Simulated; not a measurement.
Question: Each is relaxed and computed with plane-wave PAW PBE. Which is the only metal?
A) GeS2, R-3m (Ge on 3a, S on 6c)
B) FeS2, Pnnm (Fe on 2a, S on 4g)
C) GeS, P4/nmm (Ge on 2c, S on 2a)
D) FeGe2, MoSi2 or CaC2 type

Answer: D, FeGe2, MoSi2 or CaC2 type. FeGe2: metal; FeS2: gap 0.86 eV (indirect); GeS: gap 0.53 eV (indirect); GeS2: gap 0.67 eV (indirect). Spin orders computed, not proven ground states: FeGe2, MoSi2 or CaC2 type ferromagnetic. Constructed cells (a structure type filled with these elements, in neither database checked): FeGe2, MoSi2 or CaC2 type; GeS, P4/nmm (Ge on 2c, S on 2a); GeS2, R-3m (Ge on 3a, S on 6c). Began spin-polarised and lost the moments: FeS2, Pnnm (Fe on 2a, S on 4g). Weakly bound layers, chains or molecules computed without a dispersion correction, so cells and soft constants are ill determined: GeS, P4/nmm (Ge on 2c, S on 2a); GeS2, R-3m (Ge on 3a, S on 6c). All cells were relaxed under the symmetry of their starts (and spin orders); stability against distortions was not tested throughout. Spin–orbit coupling is left out wherever it is not named.

Potentials: the later of the program's two PAW sets.
